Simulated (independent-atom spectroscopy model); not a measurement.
Eu₂BrO₂: ion backscattering

Material: Eu₂BrO₂, density 6.64 g/cm³ (from a DFT-relaxed cell). Simulated ion backscattering from a thin film (Rutherford cross sections with L'Ecuyer screening, mean atomic weights, no energy loss or resonances); ideal resolution, and atoms about as light as the ion give no peak.

Conditions: 1 MeV ⁴He ions, scattering angle 165°.

| energy (keV) | assignment | relative intensity | kinematic factor | cross section (b/sr) |
| --- | --- | --- | --- | --- |
| 366 | O | 1.5 | 0.3659 | 0.302 |
| 821 | Br | 15.6 | 0.8211 | 6.46 |
| 902 | Eu | 100.0 | 0.9016 | 20.7 |

Task: How do the shares of the listed intensity compare with the atomic fractions?

Result: Eu: 85.4 % of the intensity, 40.0 % of the atoms; Br: 13.3 % of the intensity, 20.0 % of the atoms; O: 1.2 % of the intensity, 40.0 % of the atoms. The Rutherford cross section grows roughly as Z².
